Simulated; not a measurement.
SnPd3:
```
SnPd3
1.0
    4.03934     0.00000     0.00000
    0.00000     4.03934     0.00000
    0.00000     0.00000     4.03934
Sn Pd
1 3
Cartesian
  0.00000   0.00000   0.00000
  0.00000   2.01967   2.01967
  2.01967   0.00000   2.01967
  2.01967   2.01967   0.00000
```

Relaxed with PBE. Special points in fractions of this cell's reciprocal vectors: Γ (0.000, 0.000, 0.000); X (0.000, 0.500, 0.000); M (0.500, 0.500, 0.000); R (0.500, 0.500, 0.500).

Problem. List the band energies nearest the Fermi level at these points for PBE in a plane-wave PAW code.

Solution. In eV from the Fermi level; about four levels below and three above (degenerate sets whole), none deeper than 8.9 eV; points with the same levels are listed once.

```
k                                below                     above
-  -----------------------------------  ------------------------
Γ  -0.08 -0.08 -0.08 -0.03 -0.03 -0.03            3.81 7.23 7.23
X              -1.69 -1.60 -0.88 -0.03            3.90 3.98 3.98
M              -1.61 -1.36 -1.13 -0.98            0.90 0.90 5.96
R        -1.61 -1.61 -0.36 -0.36 -0.36  0.74 0.79 4.66 4.66 4.66
```

Space group Pm-3m (Cu3Au type). The workflow started from a Materials Project entry (that database holds measured and hypothetical structures alike); the Crystallography Open Database files this formula in space group No. 221, but the cells were not matched. Whether it is the stable phase at ambient conditions was not checked. Symmetry was held in the PBE relaxation; whether a distortion lowers the energy is not shown. No spin polarisation was allowed. Spin–orbit coupling is left out wherever it is not named.

Potentials: the later of the program's two PAW sets.
